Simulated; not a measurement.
Na (dhcp (α-La type)), relaxed with PBE (plane waves, PAW): a = 3.752 Å, b = 3.752 Å, c = 12.171 Å, α = 90.00°, β = 90.00°, γ = 120.00°.

### Question
The same phase is relaxed and computed with PBE+D3(BJ) in the same code. What is the cell now?

### Answer
a = b = 3.646 Å, c = 11.832 Å, α = β = 90.00°, γ = 120.00°.

Not the usual ambient phase: Na, dhcp (α-La type). All cells were relaxed under the symmetry of their starts (and spin orders); stability against distortions was not tested throughout.

Potentials: the later of the program's two PAW sets.

The program is a plane-wave DFT code.
